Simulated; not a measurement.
Consider the following.

NbN (space group P-6m2)

```
NbN
1.0
    2.95290     0.00000     0.00000
   -1.47645     2.55728     0.00000
    0.00000     0.00000     2.87640
Nb N
1 1
Direct
  0.66667   0.33333   0.50000
  0.33333   0.66667   0.00000
```

Equation-of-state scan: isotropic scaling of the cell above, V₀ being its volume. Symmetry pins the atoms to their sites.

The numbers are results of r2SCAN (plane waves to 500 eV, PAW, scalar-relativistic), not measurements. k mesh 18×18×16 (Γ-centred), Fermi-Dirac smearing 0.05 eV. E stands for the smeared free energy. Stress and pressure are positive under compression. With the shape held, the modulus is that of even scaling; a crystal free to change shape is softer. NbN is run without spin polarisation. NbN was relaxed with its symmetry unable to fall. The zero of ΔE is the relaxed starting cell.

The scan covers V/V₀ from 0.940 to 1.060 in 13 points.

**Question.** What is ΔE at V/V₀ = 1.060?

**Answer.** 37 meV/atom.

**Question.** What is ΔE at V/V₀ = 0.940?

**Answer.** 45 meV/atom.

**Question.** What pressure does the cell carry at V/V₀ = 0.940?

**Answer.** 23.4 GPa.

(Under strain, the slope of the energy per volume gives the stress and its curvature an elastic modulus.)
